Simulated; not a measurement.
In the unnamed program at the PBEsol level (PAW), TiGeO₃ in the tetragonal phase (P4mm; Ti on 1b, Ge on 1a, O on 1b, O on 2c) relaxes to a = 3.716 Å, c = 4.484 Å. Its formation energy from the elements is -2.20 eV/atom, with no fitted shifts.

The Kohn–Sham gap is 1.55 eV (indirect). The valence maximum lies at X and the conduction minimum at Γ. The electron mass is 0.79 along x (mₑ). The hole mass is 0.43, 0.58, 1.1 mₑ (principal values). The magnetic state found is non-magnetic (starting moments vanished).

The bulk modulus is 62.0 GPa. Perturbation theory gives ε∞ = 6.33 (xx = yy), 6.21 (zz). Born charges are Ti +4.82, Ge +3.41, O -2.92 to -2.40 e. Without the LO–TO term the highest mode at Γ lies at 822 cm⁻¹.

The start of the workflow was typed in or built on a structure type; neither database checked (COD, Materials Project) lists it. Its standing as an ambient phase is unchecked. Symmetry was held in the PBEsol relaxation. At this level the phase is dynamically unstable (imaginary phonons). The workflow began spin-polarised and lost its moments. The references are the lowest solids computed at this level, not always the standard phases (solids in place of the gases). Spin–orbit coupling is left out wherever it is not named.

Potentials: the earlier of the program's two PAW sets. The files were generated under PBE; for other functionals the program regenerates the frozen cores, and for LDA and PBEsol the local potential too.
